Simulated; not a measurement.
A plane-wave DFT run (scalar-relativistic PAW potentials unless the input names others): input and command.

```yaml
crystal:
  lattice:
    - [9.3016554932, -2.5357830634, 0.0084377378]
    - [9.3016554932, 2.5357830634, 0.0084377378]
    - [-2.2624169916, 0.0, 6.086329103]
  atoms:
    - { symbol: Na, position: [0.3088382021, 0.688599668, 0.2603626951] }
    - { symbol: Na, position: [0.311400332, 0.6911617979, 0.7396373049] }
    - { symbol: H, position: [0.8763119694, 0.2100095263, 0.5434677312] }
    - { symbol: H, position: [0.7899904737, 0.1236880306, 0.4565322688] }
    - { symbol: H, position: [0.0853373167, 0.5554396854, 0.551126623] }
    - { symbol: H, position: [0.4445603146, 0.9146626833, 0.448873377] }
    - { symbol: H, position: [0.111224952, 0.3607295816, 0.3434603788] }
    - { symbol: H, position: [0.6392704184, 0.888775048, 0.6565396212] }
    - { symbol: H, position: [0.6375406648, 0.0283293853, 0.0994204496] }
    - { symbol: H, position: [0.9716706147, 0.3624593352, 0.9005795504] }
    - { symbol: H, position: [0.4537823854, 0.0334625138, 0.1119801186] }
    - { symbol: H, position: [0.9665374862, 0.5462176146, 0.8880198814] }
    - { symbol: C, position: [0.3626258726, 0.3133164873, 0.3326362768] }
    - { symbol: C, position: [0.6866835127, 0.6373741274, 0.6673637232] }
    - { symbol: "N", position: [0.1639103343, 0.4246005576, 0.4106088423] }
    - { symbol: "N", position: [0.5753994424, 0.8360896657, 0.5893911577] }
    - { symbol: "N", position: [0.4860197546, 0.117025756, 0.1617441955] }
    - { symbol: "N", position: [0.882974244, 0.5139802454, 0.8382558045] }
    - { symbol: Cl, position: [0.2011329784, 0.0360741321, 0.1104463548] }
    - { symbol: Cl, position: [0.9639258679, 0.7988670216, 0.8895536452] }
    - { symbol: O, position: [0.9597922188, 0.0402077812, 0.5] }
    - { symbol: O, position: [0.4280216155, 0.3930860412, 0.4152088834] }
    - { symbol: O, position: [0.6069139588, 0.5719783845, 0.5847911166] }
  symmetry: { detect: false }
basis:
  ecutwfc: 420
kpoints:
  mp_grid: { grid: [4, 4, 4] }
hamiltonian:
  xc: pbe
  dispersion: d3bj
scf:
  occupations: { method: gaussian, width: 0.02 }
output:
  forces: true
  eigenvalues: true
  stress: true
```

```bash
dft run input.yaml --threads 4 --pin off --max-ram 9216MiB --backend cpu --events-out ev --progress --plain --runs-dir out
```

Abridged log:
```
Basis set: ecut = 420 eV, 5607 PW (Γ), exchange–correlation on 144×144×90 points (8 copies of the dense FFT grid, shifted against one another)
Bands: 67, of which v1, the nominal top of the filled ones, is band 44 counted from 1 (43 counted from 0)
Symmetry: 1 space group operations
k-points: 36 of 64 (time reversal used)
SCF iter   1: F=—  HF=-9043.447113 eV  |F-HF|=—  |Δ(HF+E_count)|=         —  Δρ=3.51e-3  dr2=5.85e-2  ethr=1.77e-3  ⟨swp⟩=6.1  Hψ=10799  notcnv=0  defer=174
SCF iter   2: F=—  HF=-9043.430087 eV  |F-HF|=—  |Δ(HF+E_count)|=   1.70e-2  Δρ=1.87e-3  dr2=6.73e-3  ethr=6.65e-5  ⟨swp⟩=2.1  Hψ=3737  notcnv=0  defer=658
SCF iter   3: F=—  HF=-9043.427817 eV  |F-HF|=—  |Δ(HF+E_count)|=   2.27e-3  Δρ=7.39e-4  dr2=1.75e-3  ethr=7.65e-6  ⟨swp⟩=2.0  Hψ=3220  notcnv=0  defer=82
automatic band count: iteration 3 solves 51 bands in place of 67: the levels show a gap, and the empty bands left out lie too high to hold charge; the band table lists the bands solved (type scf.n_extra_bands for more)
SCF iter   4: F=—  HF=-9043.427599 eV  |F-HF|=—  |Δ(HF+E_count)|=   2.18e-4  Δρ=2.73e-4  dr2=2.33e-4  ethr=1.99e-6  ⟨swp⟩=2.1  Hψ=2828  notcnv=0  defer=82
SCF iter   5: F=—  HF=-9043.427613 eV  |F-HF|=—  |Δ(HF+E_count)|=   1.39e-5  Δρ=1.09e-4  dr2=2.97e-5  ethr=2.64e-7  ⟨swp⟩=2.0  Hψ=2987  notcnv=0  defer=82
SCF iter   6: F=—  HF=-9043.427589 eV  |F-HF|=—  |Δ(HF+E_count)|=   2.40e-5  Δρ=3.35e-5  dr2=2.69e-6  ethr=3.38e-8  ⟨swp⟩=2.0  Hψ=2993  notcnv=0  defer=82
SCF iter   7: F=—  HF=-9043.427591 eV  |F-HF|=—  |Δ(HF+E_count)|=   1.84e-6  Δρ=8.36e-6  dr2=2.01e-7  ethr=3.05e-9  ⟨swp⟩=2.0  Hψ=3147  notcnv=0  defer=82
SCF iter   8: F=-9043.427591 eV  HF=-9043.427591 eV  |F-HF|=2.89e-8  |Δ(HF+E_count)|=   3.13e-7  Δρ=2.40e-6  dr2=2.03e-8  ethr=1.14e-10  ⟨swp⟩=11.6  Hψ=7599  notcnv=0
SCF 1 converged in 8 iterations: F = -9043.427591 eV  dr2 = 2.03e-8
SCF converged after 8 iterations
Free energy (F): -9043.427591 eV
Harris-Foulkes:  -9043.427591 eV  (|F-HF|=2.89e-8)
Internal energy: -9043.427591 eV  (E = F + TS)
E sigma→0 (E₀):  -9043.427591 eV
Fermi energy:    2.104692 eV
  E_disp       = -1.671751  (pairwise vdW)
--- Forces (eV/Å), atoms counted from 1 ---
  atom   1  Na    -0.02128147     0.17905095     0.06615946
  atom   2  Na     0.02128193     0.17905091    -0.06615934
  atom   3  H      0.06245819    -0.02678550     0.01813614
  atom   4  H     -0.06245954    -0.02678398    -0.01813673
  atom   5  H     -0.00427936     0.01554943     0.05997302
  atom   6  H      0.00427773     0.01555144    -0.05997647
  atom   7  H     -0.01174562    -0.01850857    -0.02190360
  atom   8  H      0.01174916    -0.01850926     0.02190595
  atom   9  H      0.04793145    -0.00961402    -0.02969852
  atom  10  H     -0.04792876    -0.00961121     0.02969673
  atom  11  H     -0.06005838     0.01359641     0.00926387
  atom  12  H      0.06005449     0.01359749    -0.00926568
  atom  13  C     -0.36732934    -0.02822246    -0.16583885
  atom  14  C      0.36733169    -0.02822081     0.16583835
  atom  15  N      0.10488362    -0.02939501    -0.02907149
  atom  16  N     -0.10489185    -0.02940105     0.02907513
  atom  17  N      0.08306765     0.03722320     0.09322558
  atom  18  N     -0.08306962     0.03722529    -0.09322976
  atom  19  Cl    -0.27146164    -0.14921924    -0.09739911
  atom  20  Cl     0.27146152    -0.14921958     0.09739895
  atom  21  O      0.00000047     0.00367643     0.00000015
  atom  22  O      0.31994920     0.01455898     0.12207851
  atom  23  O     -0.31994309     0.01455842    -0.12207524
--- Stress (GPa, compression-positive) ---
       -0.737459      -0.000002      -0.129028
       -0.000002      -0.962477       0.000003
       -0.129035       0.000003      -0.295072
  P = ⅓ Tr σ = -0.6650 GPa (-6.650 kbar)
```

Apart from outputs and empty bands, the input differs from a reference run on usual settings in crystal.symmetry: not typed → {"detect": false}. The reference, at the same geometry (not necessarily relaxed), gave pressure -0.67 GPa, largest force 0.404 eV/Å, gap on the mesh 4.63 eV. This run converged in 8 SCF iterations (reference: 8) with an energy at zero smearing within 0.01 meV/atom of the reference's, pressure -0.67 GPa, largest force 0.404 eV/Å, gap on the mesh 4.63 eV.

It took 16 s on 4 threads of Arm Neoverse V1, with other jobs on the host, peak memory 1 GiB.